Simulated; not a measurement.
ZrPbO$_{3}$ (cubic perovskite), relaxed and computed with several functionals (plane waves, PAW).

| functional | a (Å) | gap (eV) | ΔH_f (eV/atom) | B₀ by P(V) fit (GPa) | electron conductivity mass (mₑ) |
|---|---|---|---|---|---|
| r²SCAN | 4.160 | 2.85 | -2.63 | 170 | 0.29 |
| PBEsol | … | … | … | … | … |
| LDA | 4.108 | 2.36 | -2.53 | 181 | 0.26 |

Q: Fill in the missing entries.

A: 
- PBEsol, a (Å): 4.141
- PBEsol, gap (eV): 2.34
- PBEsol, ΔH_f (eV/atom): -2.43
- PBEsol, B₀ by P(V) fit (GPa): 169
- PBEsol, electron conductivity mass (mₑ): 0.26

Standing as an ambient phase not checked: ZrPbO3, cubic perovskite. Unstable at this level: ZrPbO3, cubic perovskite with PBEsol; ZrPbO3, cubic perovskite with LDA. All cells were relaxed under the symmetry of their starts (and spin orders); stability against distortions was not tested throughout. Rows with no word on spin ran without spin polarisation. Spin–orbit coupling is left out wherever it is not named.

Potentials: the later of the program's two PAW sets.

The program is a plane-wave DFT code.

Formation energies count from the lowest solids of the elements computed at the same level, not from gases.
